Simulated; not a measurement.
A: HfN (rock salt), a = b = c = 4.525 Å, α = β = γ = 90.00°
B: V (bcc, W type), a = 2.983 Å, b = 2.983 Å, c = 2.983 Å, α = 90.00°, β = 90.00°, γ = 90.00°
C: Cu$_{3}$Au (Cu3Au type), a = b = c = 3.735 Å, α = β = γ = 90.00°
D: HgTe (zinc blende), a = b = c = 6.573 Å, α = β = γ = 90.00°

Scan: energy against volume (even scaling of the relaxed cell, symmetry kept). One method and one kind of scan serve all of them; meshes and ranges differ. All were relaxed with their symmetry unable to fall. At this level the bands of HgTe touch or barely overlap. Cu3Au is run without spin polarisation. HfN is run without spin polarisation. Spin-orbit coupling is left out. V is run without spin polarisation.

**Question.** Order them by bulk modulus (fitted) (lowest first) at the level r2SCAN (plane waves to 500 eV, PAW, scalar-relativistic).

**Answer.** D (40.0 GPa), C (160 GPa), B (193 GPa), A (281 GPa)

(Under strain, the slope of the energy per volume gives the stress and its curvature an elastic modulus.)
